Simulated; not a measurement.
An input:

Input:
```yaml
crystal:
  lattice:
    - [3.9404037387, 0.0, 0.0]
    - [-1.9702018694, 3.4124897389, 0.0]
    - [0.0, 0.0, 6.1875484543]
  atoms:
    - { symbol: La, position: [0.6666666667, 0.3333333333, 0.7526276707] }
    - { symbol: La, position: [0.3333333333, 0.6666666667, 0.2473723293] }
    - { symbol: O, position: [0.6666666667, 0.3333333333, 0.3546986057] }
    - { symbol: O, position: [0.3333333333, 0.6666666667, 0.6453013943] }
    - { symbol: O, position: [0.0, 0.0, 0.0] }
kpoints:
  mp_grid: { grid: [8, 8, 5] }
  band_path:
    path:
      - [[0.0, 0.0, 0.0], [0.5, 0.0, 0.0], [0.3333333333, 0.3333333333, 0.0], [0.0, 0.0, 0.0], [0.0, 0.0, 0.5], [0.5, 0.0, 0.5], [0.3333333333, 0.3333333333, 0.5], [0.0, 0.0, 0.5]]  # Γ-M-K-Γ-A-L-H-A
      - [[0.5, 0.0, 0.5], [0.5, 0.0, 0.0]]  # L-M
      - [[0.3333333333, 0.3333333333, 0.5], [0.3333333333, 0.3333333333, 0.0]]  # H-K
      - [VBM, CBM]
    npoints: 12
basis: { xc_grid: 2 }
hamiltonian:
  xc: pbe
  pseudopotentials: { kind: paw }
scf:
  n_extra_bands: 10
  convergence: { dr2_threshold: 0.0000000001 }
  occupations: { method: fixed }
checkpoint: { write: static.run }
output:
  forces: true
  stress: true
  eigenvalues: true
  cutoff_correction: 700 eV
  dos:
    e_range: [-15.0, 12.0]
    de: 0.05
    nscf_kmesh: { grid: [12, 12, 7] }
    projected: { site_lists: { cell: [La, O] } }
```

Problem. How many symmetry operations and irreducible k-points will the run report?

Solution. 12 operations, 40 of 320 k-points.

Problem. With a cutoff of 420 eV, how many plane waves at Γ?

Solution. 1665.

It took very roughly 50 core-seconds on shared server cores.

Space group P-3m1 (La2O3 or Ni2Al3 type). The PBE relaxation kept the symmetry of its start. Scalar-relativistic: spin–orbit coupling is off unless named, which matters more the heavier the elements.

Potentials: the later of the program's two PAW sets.

The program is a plane-wave DFT code.
